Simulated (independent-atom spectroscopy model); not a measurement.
## LiH₇S₄O₁₆: photoelectron survey

Material: LiH₇S₄O₁₆, density 2.065 g/cm³ (from a DFT-relaxed cell). Peak areas are calculated for a homogeneous solid (computed cross sections, dipole angular factors, TPP-2M paths, tabulated binding energies of the elements, no chemical shifts). The TPP-2M gap parameter is set to 0, which shortens the paths if the solid is an insulator. At this photon energy non-dipole terms are ignored and TPP-2M is extrapolated. Listed are full shells bound by more than 14 eV, with kinetic energy above 150 eV and area above 1 % of the strongest (a doublet is listed only if both partners pass the cuts on binding and kinetic energy, and then whole if its stronger partner passes 1 %); Auger lines and the 2s levels of N, O and F are left out, and shallow levels are bands in real solids.

Conditions: photon energy 5414.7 eV, 54.7° between source and analyser.

```csv
binding energy (eV),assignment,relative intensity
162.5,S 2p3/2,2.3
163.6,S 2p1/2,1.2
230.9,S 2s,10.2
532.0,O 1s,41.3
2472.0,S 1s,100.0
```

No peak is listed for Li, H: its lines are not excited, lie outside the range or fall under the cut.
